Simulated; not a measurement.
Calculated with an electronic-structure code: LaSb₂Au₂, relaxation

The input file (plane waves):

```yaml
crystal:
  lattice:
    - [0.0, 4.803136, 0.0]
    - [4.803136, 0.0, 0.0]
    - [2.401568, 2.401568, -5.485761]
  atoms:
    - { symbol: Sb, position: [0.375, 0.375, 0.25] }
    - { symbol: Sb, position: [0.625, 0.625, 0.75] }
    - { symbol: La, position: [0.0, 0.0, 0.0] }
    - { symbol: Au, position: [0.75, 0.25, 0.5] }
    - { symbol: Au, position: [0.25, 0.75, 0.5] }
  symmetry: { tolerance: 0.0003 }
kpoints:
  mp_grid: { grid: [6, 6, 6], shift: [0, 0, 0] }
magnetization:
  spin_polarized: false
scf:
  occupations: { method: gaussian, width: 0.0338 }
  lower_state_search: "off"
hamiltonian:
  pseudopotentials: { kind: paw }
  xc: pbe
basis:
  ecutwfc: 420
  fft_grid_basis: typed
relax:
  max_steps: 60
  cell: { p_target: 0.0 }
  f_tol: 0.03
output:
  forces: true
  stress: true
  eigenvalues: true
  bader: true
  populations: true
  elf: true
  write_potential: true
  volumetric_format: npy
  dos:
    e_range: [-12, 8]
    de: 0.05
    projected: { site_lists: { Au: [Au], La: [La], Sb: [Sb] } }
  write_density: true
checkpoint:
  read: saved_state
```

Launch command:

```bash
dft run input.yaml --threads 2 --pin off --max-ram 2560MiB --backend cpu --events-out ev --progress --plain --runs-dir out
```

Origin of the cell: a known structure type with other elements, at an estimated volume, so it need not be a known compound.

The saved state is a converged single point of the same cell.

Steps («new basis» is an SCF on plane waves selected anew at the same cell):

```json
{"step": "1", "ΔF (meV/atom)": "0.0", "max force component (eV/Å)": "0.558", "P (GPa)": "3.02", "volume (Å³)": "126.56", "SCF iterations": "7", "step was": "accepted"}
{"step": "2", "ΔF (meV/atom)": "-4.1", "max force component (eV/Å)": "0.603", "P (GPa)": "-1.63", "volume (Å³)": "136.26", "SCF iterations": "7", "step was": "accepted"}
{"step": "3", "ΔF (meV/atom)": "-18.7", "max force component (eV/Å)": "0.262", "P (GPa)": "-0.70", "volume (Å³)": "133.28", "SCF iterations": "7", "step was": "accepted"}
{"step": "4", "ΔF (meV/atom)": "-43.5", "max force component (eV/Å)": "0.264", "P (GPa)": "0.67", "volume (Å³)": "128.74", "SCF iterations": "7", "step was": "accepted"}
{"step": "5", "ΔF (meV/atom)": "-64.8", "max force component (eV/Å)": "0.000", "P (GPa)": "0.70", "volume (Å³)": "127.31", "SCF iterations": "7", "step was": "accepted"}
{"step": "6", "ΔF (meV/atom)": "-73.0", "max force component (eV/Å)": "0.279", "P (GPa)": "-0.50", "volume (Å³)": "127.69", "SCF iterations": "7", "step was": "accepted"}
{"step": "7", "ΔF (meV/atom)": "-74.4", "max force component (eV/Å)": "0.004", "P (GPa)": "-0.01", "volume (Å³)": "126.98", "SCF iterations": "7", "step was": "accepted"}
{"step": "8", "ΔF (meV/atom)": "-74.5", "max force component (eV/Å)": "0.002", "P (GPa)": "0.00", "volume (Å³)": "127.01", "SCF iterations": "6", "step was": "accepted"}
{"step": "9", "ΔF (meV/atom)": "-80.6", "max force component (eV/Å)": "0.007", "P (GPa)": "0.46", "volume (Å³)": "127.01", "SCF iterations": "8", "step was": "new basis"}
{"step": "10", "ΔF (meV/atom)": "-82.8", "max force component (eV/Å)": "0.017", "P (GPa)": "0.05", "volume (Å³)": "127.51", "SCF iterations": "6", "step was": "accepted"}
{"step": "11", "ΔF (meV/atom)": "-83.1", "max force component (eV/Å)": "0.009", "P (GPa)": "0.18", "volume (Å³)": "127.10", "SCF iterations": "6", "step was": "accepted"}
{"step": "12", "ΔF (meV/atom)": "-83.2", "max force component (eV/Å)": "0.025", "P (GPa)": "-0.03", "volume (Å³)": "127.56", "SCF iterations": "6", "step was": "accepted"}
{"step": "13", "ΔF (meV/atom)": "-83.3", "max force component (eV/Å)": "0.003", "P (GPa)": "0.01", "volume (Å³)": "127.48", "SCF iterations": "5", "step was": "accepted"}
{"step": "14", "ΔF (meV/atom)": "-83.3", "max force component (eV/Å)": "0.003", "P (GPa)": "0.00", "volume (Å³)": "127.48", "SCF iterations": "7", "step was": "new basis"}
```

Step 1, with forces in eV/Å:

```xyz
5
Lattice="0.000 4.803 0.000 4.803 0.000 0.000 2.402 2.402 -5.486" Properties=species:S:1:pos:R:3:forces:R:3 pbc="T T T" step=1
Sb    2.402    2.402   -1.371    0.000    0.000   -0.558
Sb    4.803    4.803   -4.114    0.000    0.000    0.558
La    0.000    0.000    0.000    0.000    0.000    0.000
Au    2.402    4.803   -2.743    0.000    0.000    0.000
Au    4.803    2.402   -2.743    0.000    0.000    0.000
```

Step 2, with forces in eV/Å:

```xyz
5
Lattice="0.000 4.864 0.000 4.864 0.000 0.000 2.432 2.432 -5.760" Properties=species:S:1:pos:R:3:forces:R:3 pbc="T T T" step=2
Sb    2.432    2.432   -1.531    0.000    0.000    0.603
Sb    4.864    4.864   -4.229    0.000    0.000   -0.603
La    0.000    0.000    0.000    0.000    0.000    0.000
Au    2.432    4.864   -2.880    0.000    0.000    0.000
Au    4.864    2.432   -2.880    0.000    0.000    0.000
```

Step 3, with forces in eV/Å:

```xyz
5
Lattice="0.000 4.816 0.000 4.816 0.000 0.000 2.408 2.408 -5.747" Properties=species:S:1:pos:R:3:forces:R:3 pbc="T T T" step=3
Sb    2.408    2.408   -1.478    0.000    0.000    0.262
Sb    4.816    4.816   -4.269    0.000    0.000   -0.262
La    0.000    0.000    0.000    0.000    0.000    0.000
Au    2.408    4.816   -2.873    0.000    0.000    0.000
Au    4.816    2.408   -2.873    0.000    0.000    0.000
```

Step 4, with forces in eV/Å:

```xyz
5
Lattice="0.000 4.650 0.000 4.650 0.000 0.000 2.325 2.325 -5.955" Properties=species:S:1:pos:R:3:forces:R:3 pbc="T T T" step=4
Sb    2.325    2.325   -1.432    0.000    0.000   -0.264
Sb    4.650    4.650   -4.523    0.000    0.000    0.264
La    0.000    0.000    0.000    0.000    0.000    0.000
Au    2.325    4.650   -2.978    0.000    0.000    0.000
Au    4.650    2.325   -2.978    0.000    0.000    0.000
```

Step 5, with forces in eV/Å:

```xyz
5
Lattice="0.000 4.523 0.000 4.523 0.000 0.000 2.261 2.261 -6.224" Properties=species:S:1:pos:R:3:forces:R:3 pbc="T T T" step=5
Sb    2.261    2.261   -1.468    0.000    0.000    0.000
Sb    4.523    4.523   -4.756    0.000    0.000    0.000
La    0.000    0.000    0.000    0.000    0.000    0.000
Au    2.261    4.523   -3.112    0.000    0.000    0.000
Au    4.523    2.261   -3.112    0.000    0.000    0.000
```

Step 6, with forces in eV/Å:

```xyz
5
Lattice="0.000 4.435 0.000 4.435 0.000 0.000 2.218 2.218 -6.491" Properties=species:S:1:pos:R:3:forces:R:3 pbc="T T T" step=6
Sb    2.218    2.218   -1.475    0.000    0.000   -0.279
Sb    4.435    4.435   -5.016    0.000    0.000    0.279
La    0.000    0.000    0.000    0.000    0.000    0.000
Au    2.218    4.435   -3.246    0.000    0.000    0.000
Au    4.435    2.218   -3.246    0.000    0.000    0.000
```

Step 9, with forces in eV/Å:

```xyz
5
Lattice="0.000 4.418 0.000 4.418 0.000 0.000 2.209 2.209 -6.507" Properties=species:S:1:pos:R:3:forces:R:3 pbc="T T T" step=9
Sb    2.209    2.209   -1.497    0.000    0.000   -0.007
Sb    4.418    4.418   -5.010    0.000    0.000    0.007
La    0.000    0.000    0.000    0.000    0.000    0.000
Au    2.209    4.418   -3.254    0.000    0.000    0.000
Au    4.418    2.209   -3.254    0.000    0.000    0.000
```

Step 10, with forces in eV/Å:

```xyz
5
Lattice="0.000 4.392 0.000 4.392 0.000 0.000 2.196 2.196 -6.611" Properties=species:S:1:pos:R:3:forces:R:3 pbc="T T T" step=10
Sb    2.196    2.196   -1.514    0.000    0.000   -0.017
Sb    4.392    4.392   -5.097    0.000    0.000    0.017
La    0.000    0.000    0.000    0.000    0.000    0.000
Au    2.196    4.392   -3.305    0.000    0.000    0.000
Au    4.392    2.196   -3.305    0.000    0.000    0.000
```

Step 11, with forces in eV/Å:

```xyz
5
Lattice="0.000 4.356 0.000 4.356 0.000 0.000 2.178 2.178 -6.697" Properties=species:S:1:pos:R:3:forces:R:3 pbc="T T T" step=11
Sb    2.178    2.178   -1.525    0.000    0.000   -0.009
Sb    4.356    4.356   -5.172    0.000    0.000    0.009
La    0.000    0.000    0.000    0.000    0.000    0.000
Au    2.178    4.356   -3.349    0.000    0.000    0.000
Au    4.356    2.178   -3.349    0.000    0.000    0.000
```

Step 12, with forces in eV/Å:

```xyz
5
Lattice="0.000 4.370 0.000 4.370 0.000 0.000 2.185 2.185 -6.680" Properties=species:S:1:pos:R:3:forces:R:3 pbc="T T T" step=12
Sb    2.185    2.185   -1.527    0.000    0.000    0.025
Sb    4.370    4.370   -5.153    0.000    0.000   -0.025
La    0.000    0.000    0.000    0.000    0.000    0.000
Au    2.185    4.370   -3.340    0.000    0.000    0.000
Au    4.370    2.185   -3.340    0.000    0.000    0.000
```

Step 14, with forces in eV/Å:

```xyz
5
Lattice="0.000 4.372 0.000 4.372 0.000 0.000 2.186 2.186 -6.670" Properties=species:S:1:pos:R:3:forces:R:3 pbc="T T T" step=14
Sb    2.186    2.186   -1.524    0.000    0.000    0.003
Sb    4.372    4.372   -5.147    0.000    0.000   -0.003
La    0.000    0.000    0.000    0.000    0.000    0.000
Au    2.186    4.372   -3.335    0.000    0.000    0.000
Au    4.372    2.186   -3.335    0.000    0.000    0.000
```

| Property | Result |
| --- | --- |
| Free energy lowered by | 83.3 meV/atom |
| Volume change | 0.73 % |
| Final pressure | 0.00 GPa |
| Relaxation steps listed | 14 |
| Gap on the mesh | none (metal) |

Caveats: no moments, though an odd count or open d shells may carry them; no spin-orbit coupling, though heavy elements are present; the relaxation held the start's symmetry, so the end may be a saddle point.

Time: 94 s on 2 threads of Arm Neoverse V2, on a shared host, peak memory 0.55 GiB, from a saved density.
